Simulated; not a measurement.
ZnSiP2 (chalcopyrite), relaxed with HSE06 (plane waves, PAW): a = 5.403 Å, b = 5.403 Å, c = 10.465 Å, α = 90.00°, β = 90.00°, γ = 90.00°.

- gap (eV) = 2.00
- B₀ by P(V) fit (GPa) = 91.9

Problem. The same phase is relaxed and computed with PBEsol in the same code. What are the cell and these values now?

Solution. a = b = 5.353 Å, c = 10.446 Å, α = β = γ = 90.00°.

- gap (eV) = 1.16
- B₀ by P(V) fit (GPa) = 92.5

All cells were relaxed under the symmetry of their starts (and spin orders); stability against distortions was not tested throughout.

Potentials: the later of the program's two PAW sets.

The program is a plane-wave DFT code.
